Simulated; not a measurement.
ZnSnN$_{2}$ in space group R-3m (No. 166; Sn on 3a, Zn on 3b, N on 6c) under volume change, PBE+D3(BJ) (plane waves, PAW), shape and atoms relaxed at each volume.

| V (Å³/atom) | E − E(relaxed) (meV/atom) | P (GPa) | gap on the k-mesh (eV) |
|---|---|---|---|
| 10.244 | 59.7 | 20.65 | 1.07 |
| 10.582 | 25.0 | 12.56 | 0.94 |
| 10.920 | 5.9 | 5.74 | 0.83 |
| 11.258 | 0.0 | 0.01 | 0.66 |
| 11.595 | 5.2 | -4.81 | 0.44 |
| 11.933 | 19.8 | -8.86 | 0.23 |
| 12.271 | 42.1 | -12.23 | 0.04 |

What does a third-order Birch–Murnaghan fit give for V₀, B₀ and B′?

V₀ = 11.26 Å³/atom, B₀ = 175 GPa, B′ = 4.8.

The cell is a constructed one: a structure type filled with these elements; neither database checked (COD, Materials Project) lists it. Its standing as an ambient phase is unchecked. The PBE+D3(BJ) relaxation kept the symmetry of its start; its stability against distortions is not shown here. Spin–orbit coupling is left out wherever it is not named.

Potentials: the later of the program's two PAW sets.
